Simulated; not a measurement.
Formation energy of RaPd2 in the AlB2-type structure

The computed numbers are results of PBEsol, scalar-relativistic (no spin polarisation) in a plane-wave PAW code at 600 eV, Γ-centred 8×8×8 mesh, 0.05 eV Gaussian smearing. The datasets are the program's generated set soft_2.

The cell came from substitution into a structure type; no database entry of this phase was matched, which doesn't show that none exists.

It takes space group P6/mmm (No. 191, hexagonal). The conventional cell has a = 4.463 Å, b = 4.463 Å, c = 4.514 Å, α = 90.00°, β = 90.00°, γ = 120.00°. Around Ra (site symmetry 6/mmm) lie 12 Pd at 3.43 Å. Around Pd (site symmetry -6m2) lie 3 Pd at 2.58 Å. (Neighbours are counted to 15 % beyond the shortest distance.)

The elements were computed in their standard states with the same datasets, cutoff and functional (metals past bismuth relaxed, though not below 94.5 % of their measured volumes, the rest of the way estimated from pressure and bulk modulus). Total energies depend on the potentials used, so only differences within one code and one set of settings carry meaning.

Energy of the relaxed cell (3 atoms, smearing extrapolated to zero): -28999.698 eV. Elements, in eV/atom: Ra -15185.392, Pd -6906.651.

Problem. What is the formation energy?

Solution. [-28999.698 − (1 × -15185.392 + 2 × -6906.651)] / 3 = -0.33 eV/atom, or -32 kJ per mole of atoms.

The value is for 0 K, without zero-point energy. A negative value shows stability against the elements alone, not against other compounds or structures.

Spin–orbit coupling, which matters for such heavy elements, is left out.

Wall times with 3 atoms in the input, where recorded: PBEsol fixed-volume relaxation (4 runs), 25 to 33 s each; PBEsol single point, 33 s. They ran on 4 threads (processor not recorded). Launch command: `dft run input.yaml --threads 4 --pin off --max-ram 4096MiB --backend cpu --events-out ev --progress --plain --runs-dir out`. Each time covers all that its run computed. The program was a development build.
